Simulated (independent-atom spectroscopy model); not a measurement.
# Ho₄Ni₁₃C₄: ion backscattering

Material: Ho₄Ni₁₃C₄, density 9.276 g/cm³ (from a DFT-relaxed cell). Simulated ion backscattering from a thin film (Rutherford cross sections with L'Ecuyer screening, mean atomic weights, no energy loss or resonances); ideal resolution, and atoms about as light as the ion give no peak.

Input settings:

```yaml
task: "rbs"
elements: ["Ho", "Ni", "C"]
counts: [4, 13, 4]
density: 9.276   # g/cm^3
ion: "H"
ion_energy: 0.2   # MeV
scattering_angle: 160   # deg
```

Conditions: 0.2 MeV ¹H ions, scattering angle 160°.

```
energy (keV)  assignment  relative intensity  kinematic factor  cross section (b/sr)
       144.3           C                0.85            0.7217                  1.22
       187.1          Ni                59.5            0.9356                  26.4
       195.3          Ho               100.0            0.9766                   144
```

Question: How do the shares of the listed intensity compare with the atomic fractions?

Answer: Ho: 62.4 % of the intensity, 19.0 % of the atoms; Ni: 37.1 % of the intensity, 61.9 % of the atoms; C: 0.5 % of the intensity, 19.0 % of the atoms. The Rutherford cross section grows roughly as Z².
